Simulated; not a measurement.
A starting guess for TeO$_{2}$:

```
CELL_PARAMETERS angstrom
      0.00000     2.62354     2.62354
      2.62354     0.00000     2.62354
      2.62354     2.62354     0.00000
ATOMIC_POSITIONS crystal
  Te 0.00000 0.00000 0.00000
  O  0.25000 0.25000 0.25000
  O  0.75000 0.75000 0.75000
```

Task: What pressure does plane-wave PAW PBEsol find here?

Result: 8.5 GPa.

Task: Cell and atoms are relaxed under the start's symmetry. What changes?

Result: The volume grows by 4.4 % and the energy changes by -14 meV/atom; space group Fm-3m. Structure at the end of this first relaxation, on an 8×8×8 k-mesh:
```
CELL_PARAMETERS angstrom
      0.00000     2.66178     2.66178
      2.66178     0.00000     2.66178
      2.66178     2.66178     0.00000
ATOMIC_POSITIONS crystal
  Te 0.00000 0.00000 0.00000
  O  0.25000 0.25000 0.25000
  O  0.75000 0.75000 0.75000
```

A made-up cell: these elements were put on the sites of a structure type; neither database checked (COD, Materials Project) lists it. COD files the formula under space group No. 19, 61, 92, 136, so this cell is another polymorph or a model. Whether it is the stable phase at ambient conditions was not checked. The PBEsol relaxation kept the symmetry of its start; whether a distortion lowers the energy is not shown. Spin–orbit coupling is left out wherever it is not named.

Potentials: the later of the program's two PAW sets.
